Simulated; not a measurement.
Theory: DFT, LDA, PAW with the program's default frozen-core files, scalar-relativistic.

Each compound is held at the geometry listed; prototypes and MP cells needn't be known phases (conventional cell, sites, settings):

ThS: Fm-3m, a = 5.72 Å, b = 5.72 Å, c = 5.72 Å, α = 90.00°, β = 90.00°, γ = 90.00°; Th 4b (0.500 0.000 0.000), S 4a (0.000 0.000 0.000); MP-relaxed cell mp-503; 10×10×10 k mesh, smearing 0.05 eV, no spin
ThSb: Fm-3m, a = 6.38 Å, b = 6.38 Å, c = 6.38 Å, α = 90.00°, β = 90.00°, γ = 90.00°; Th 4b (0.500 0.000 0.000), Sb 4a (0.000 0.000 0.000); MP-relaxed cell mp-1751; 10×10×10 k mesh, smearing 0.03 eV, no spin
ThGa2: P6/mmm, a = 4.23 Å, b = 4.23 Å, c = 4.29 Å, α = 90.00°, β = 90.00°, γ = 120.00°; Th 1a (0.000 0.000 0.000), Ga 2d (0.333 0.667 0.500); MP-relaxed cell mp-11419; 11×11×10 k mesh, smearing 0.08 eV, no spin
ThSi2: P6/mmm, a = 4.10 Å, b = 4.10 Å, c = 4.20 Å, α = 90.00°, β = 90.00°, γ = 120.00°; Th 1a (0.000 0.000 0.000), Si 2d (0.667 0.333 0.500); MP-relaxed cell mp-7497; 9×9×8 k mesh, smearing 0.05 eV, no spin

Semilocal functionals give too small gaps and can close them; gaps under 0.4 eV may also close off the mesh.

Spin–orbit coupling is left out, though it moves levels of the heavy atoms by tenths of an eV or more.

Question: Order by the Bader charge on Th, lowest value first.
A. ThS (Fm-3m)
B. ThSb (Fm-3m)
C. ThGa2 (P6/mmm)
D. ThSi2 (P6/mmm)

Answer: C (+1.37 e), D (+1.45 e), B (+1.52 e), A (+1.59 e).

Run times: 4 timed runs behind this (inputs of 2 to 3 atoms) took 11 to 31 s of wall time each, on one thread (processor not recorded). The program was a development build.
